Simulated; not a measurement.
Input file for the program:

Input:
```yaml
crystal:
  lattice:
    - [3.234906525, 0.0, 0.0]
    - [-1.6174532625, 2.8015112295, 0.0]
    - [0.0, 0.0, 5.2121644012]
  atoms:
    - { symbol: Zn, position: [0.6666666667, 0.3333333333, 0.5004170098] }
    - { symbol: Zn, position: [0.3333333333, 0.6666666667, 0.0004170098] }
    - { symbol: O, position: [0.6666666667, 0.3333333333, 0.8798929902] }
    - { symbol: O, position: [0.3333333333, 0.6666666667, 0.3798929902] }
kpoints:
  mp_grid: { grid: [10, 10, 6] }
  band_path:
    path:
      - [[0.0, 0.0, 0.0], [0.5, 0.0, 0.0], [0.3333333333, 0.3333333333, 0.0], [0.0, 0.0, 0.0], [0.0, 0.0, 0.5], [0.5, 0.0, 0.5], [0.3333333333, 0.3333333333, 0.5], [0.0, 0.0, 0.5]]  # Γ-M-K-Γ-A-L-H-A
      - [[0.5, 0.0, 0.5], [0.5, 0.0, 0.0]]  # L-M
      - [[0.3333333333, 0.3333333333, 0.5], [0.3333333333, 0.3333333333, 0.0]]  # H-K
      - [VBM, CBM]
    npoints: 12
hamiltonian:
  xc: r2scan
  pseudopotentials: { paw: { folder: ./paw }, kind: paw }
scf:
  n_extra_bands: 8
  convergence: { dr2_threshold: 0.0000000001 }
  occupations: { method: fixed }
checkpoint: { write: static.run }
output:
  forces: true
  stress: true
  eigenvalues: true
  cutoff_correction: 700 eV
  dos:
    e_range: [-15.0, 12.0]
    de: 0.05
    nscf_kmesh: { grid: [15, 15, 8] }
    projected: { site_lists: { cell: [O, Zn] } }
```

Output (shortened):

```
Pseudopotential: Zn, paw, valence charge 12
Pseudopotential: O, paw, valence charge 6
Functional definition: r2SCAN
Crystal: 4 atoms, lattice volume = 47.236 Å³
Basis set: ecut = 500 eV, 1165 PW (Γ), exchange–correlation on 96×96×160 points (64 copies of the dense FFT grid, shifted against one another)
Bands: 26, of which v1, the nominal top of the filled ones, is band 18 counted from 1 (17 counted from 0)
Symmetry: 12 space group operations
Space group: P63mc (ITA 186), of the structure as read, at distance tolerance 3.6e-5 Å
k-points: 56 of 600 (time reversal used)
SCF iter   1: F=—  HF=-7790.853642 eV  |F-HF|=—  |Δ(HF+E_count)|=         —  Δρ=1.24e-1  dr2=3.83e0  dr2_τ=8.76e-2  ethr=3.10e-3  ⟨swp⟩=4.2  Hψ=6401  notcnv=0  defer=320
preconditioner: auto → Resta (q_TF=auto, 2.608 Å⁻¹)
SCF iter   2: F=—  HF=-7789.889751 eV  |F-HF|=—  |Δ(HF+E_count)|=   9.64e-1  Δρ=2.85e-2  dr2=3.21e-1  dr2_τ=1.72e-2  ethr=3.10e-3  ⟨swp⟩=2.6  Hψ=3095  notcnv=0  defer=277
SCF iter   3: F=—  HF=-7789.853334 eV  |F-HF|=—  |Δ(HF+E_count)|=   3.64e-2  Δρ=2.11e-2  dr2=1.60e-1  dr2_τ=4.02e-3  ethr=8.92e-4  ⟨swp⟩=2.0  Hψ=2916  notcnv=0  defer=332
SCF iter   4: F=—  HF=-7789.856164 eV  |F-HF|=—  |Δ(HF+E_count)|=   2.83e-3  Δρ=7.67e-3  dr2=1.26e-2  dr2_τ=4.80e-4  ethr=4.44e-4  ⟨swp⟩=2.1  Hψ=2291  notcnv=0  defer=335
SCF iter   5: F=—  HF=-7789.865325 eV  |F-HF|=—  |Δ(HF+E_count)|=   9.16e-3  Δρ=2.57e-3  dr2=2.49e-3  dr2_τ=6.19e-5  ethr=3.51e-5  ⟨swp⟩=2.5  Hψ=2943  notcnv=0  defer=335
SCF iter   6: F=—  HF=-7789.864803 eV  |F-HF|=—  |Δ(HF+E_count)|=   5.22e-4  Δρ=1.22e-3  dr2=3.51e-4  dr2_τ=2.42e-5  ethr=6.91e-6  ⟨swp⟩=2.3  Hψ=2338  notcnv=0  defer=336
SCF iter   7: F=—  HF=-7789.864796 eV  |F-HF|=—  |Δ(HF+E_count)|=   6.88e-6  Δρ=2.27e-4  dr2=1.70e-5  dr2_τ=7.23e-7  ethr=9.74e-7  ⟨swp⟩=2.3  Hψ=2085  notcnv=0  defer=332
SCF iter   8: F=—  HF=-7789.864801 eV  |F-HF|=—  |Δ(HF+E_count)|=   4.38e-6  Δρ=3.04e-5  dr2=4.70e-7  dr2_τ=1.32e-8  ethr=4.73e-8  ⟨swp⟩=2.0  Hψ=2273  notcnv=0  defer=179
SCF iter  11: F=-7789.864801 eV  HF=-7789.864801 eV  |F-HF|=1.00e-11  |Δ(HF+E_count)|=  1.16e-10  Δρ=1.92e-7  dr2=1.29e-11  dr2_τ=8.66e-13  ethr=1.00e-12  ⟨swp⟩=10.1  Hψ=7903  notcnv=0
SCF 1 converged in 11 iterations: F = -7789.864801 eV  dr2 = 1.29e-11
NSCF: frozen V_eff on 28 k-points
NSCF: frozen V_eff on 28 k-points
NSCF: frozen V_eff on 2 k-points
NSCF: frozen V_eff on 3 k-points
NSCF: frozen V_eff on 3 k-points
NSCF: frozen V_eff on 3 k-points
NSCF: frozen V_eff on 3 k-points
NSCF: frozen V_eff on 3 k-points
NSCF: frozen V_eff on 124 k-points
NSCF: frozen V_eff on 135 k-points
SCF converged after 11 iterations
Free energy (F): -7789.864801 eV
Harris-Foulkes:  -7789.864801 eV  (|F-HF|=1.00e-11)
Internal energy: -7789.864801 eV  (E = F + TS)
E sigma→0 (E₀):  -7789.864801 eV
Estimated correction to a cutoff of 700 eV: -0.012683 eV
Fermi energy:    6.918176 eV
--- Per-component energies (eV) ---
  E_band       = 47.846499
  E_kinetic    = 629.975990
  E_local      = -4446.290883  (includes V_loc(G=0)·N_el)
  E_nonlocal   = 1767.645546
  E_hartree    = 1676.902102
  E_xc         = -280.241729
  E_vxc        = -304.725120  (∫ρ·V_xc dr)
  E_paw        = -4167.117669  (= ΣΔE_a)
  E_vpaw       = -970.511464  (= ΣTr[D̂ρ^β])
  E_aug_tail   = 0.000657  (compensation charges beyond the density's cutoff)
  E_vtau       = 17.947417  (kinetic-family band-sum trace: ∫τ·v_τ [+ j·A + Jᵃ·Aᵃ] dr)
  E_ewald      = -2970.309700
  E_core_change = -0.429116  (= ΣΔE_core)
  E_smearing   =  0.000000  (= −TS)
  E_closure    =  0.000000  (closes the sum)
  Σ components = -7789.864801   (vs F -7789.864801, Δ=0.00e0)
  [band-id]    e_kinetic+e_local+e_nonlocal+2·e_hartree+e_vxc+e_vpaw+e_augmentation_tail+e_vtau = 47.846349   (vs E_band 47.846499, Δ=-1.50e-4)
--- Forces (eV/Å), atoms counted from 1 ---
  atom   1  Zn     0.00000000     0.00000000    -0.00389502
  atom   2  Zn     0.00000000     0.00000000    -0.00389502
  atom   3  O      0.00000000     0.00000000     0.00390227
  atom   4  O      0.00000000     0.00000000     0.00390227
  max |Σ_I F_I| component: 1.45e-5 eV/Å
--- Stress (GPa, compression-positive) ---
       -0.001956       0.000000       0.000000
        0.000000      -0.001956       0.000000
        0.000000       0.000000       0.024576
  P = ⅓ Tr σ = 0.0069 GPa (0.069 kbar)
--- Band table (eV; the first three rows and the last of 56) ---
  k-point 0: bands = ["-12.2228", "-11.5050", "1.0669", "1.0669", "1.1204", "1.1882", "1.2735", "1.2735", "2.3282", "2.3282", "2.5356", "2.5356", "2.8105", "6.1022", "6.1022", "6.8220", "6.9182", "6.9182", "8.1527", "12.8030", "15.7464", "20.6930", "20.6930", …
  k-point 1: bands = ["-12.1771", "-11.5557", "1.0685", "1.0719", "1.0748", "1.0748", "1.2529", "1.2529", "2.3470", "2.3470", "2.5274", "2.5274", "3.1283", "6.1580", "6.1580", "6.3212", "6.8649", "6.8649", "8.7451", "12.5298", "15.9893", "20.6939", "20.6939", …
  k-point 2: bands = ["-12.0504", "-11.6918", "0.9138", "0.9640", "1.1005", "1.1005", "1.2024", "1.2024", "2.3952", "2.3952", "2.5002", "2.5002", "3.8357", "5.5115", "6.3099", "6.3099", "6.7183", "6.7183", "9.7768", "11.8209", "16.6702", "19.2237", "20.7582", …
  k-point 55: bands = ["-11.3748", "-11.3748", "1.0353", "1.0353", "1.3307", "1.3307", "1.8234", "1.8234", "2.3702", "2.3702", "2.8099", "2.8099", "3.2087", "3.2087", "4.2742", "4.2742", "5.6220", "5.6220", "14.8887", "14.8887", "16.0926", "16.0926", …
```

Cost: around 60 core-seconds (rough) on shared cores.

Space group P6_3mc (wurtzite). Symmetry was held in the r²SCAN relaxation.

Potentials: the earlier of the program's two PAW sets. The files were generated under PBE; for other functionals the program regenerates the frozen cores, and for LDA and PBEsol the local potential too.

The program is a plane-wave DFT code.
